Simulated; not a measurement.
The relaxed structure here is a generated cell of V: the first start was made by placing the elements on the sites of a structure type, and the end was not matched to a known phase here, so it may be hypothetical. Known forms of V include space group No. 229.

One stationary structure of V. Calculation: r2SCAN (plane waves to 500 eV, PAW, scalar-relativistic).

```xyz
2
Lattice="0.0000 2.7116 2.7116 2.7116 0.0000 2.7116 2.7116 2.7116 0.0000" Properties=species:S:1:pos:R:3 pbc="T T T"
V      4.0674     4.0674     4.0674
V      2.7116     2.7116     2.7116
```

Determine the symmetry and give the standard cell with its independent sites.

Space group Fd-3m, origin choice 1 (No. 227); a = 5.423 Å, b = 5.423 Å, c = 5.423 Å, α = 90.00°, β = 90.00°, γ = 90.00°

```
atom  site  symmetry       x       y       z
----  ----  --------  ------  ------  ------
V       8a      -43m  0.0000  0.0000  0.0000
```

This is the diamond type.

Give the shortest distances between elements (the closest pairs, up to four, under 3.6 Å).

V–V 2.35 Å.

The volume per atom is 19.94 Å³ and the band gap comes out as zero (metallic). The density of states at the Fermi level is about 1.3 states/eV/atom (0.05 eV Fermi–Dirac broadening, 15×15×15 k-mesh) and the magnetic moment comes out as net 2.16 μB/atom, ferromagnetic.

Spin state reached: ferromagnetic (net 2.16 μB/atom), from parallel starting moments; other spin orders were not run from this start.

The run could not lose the symmetry of its start: the end is stationary, and may be a saddle point rather than a minimum.

All atoms sit on sites fixed by symmetry, so only the cell could relax.
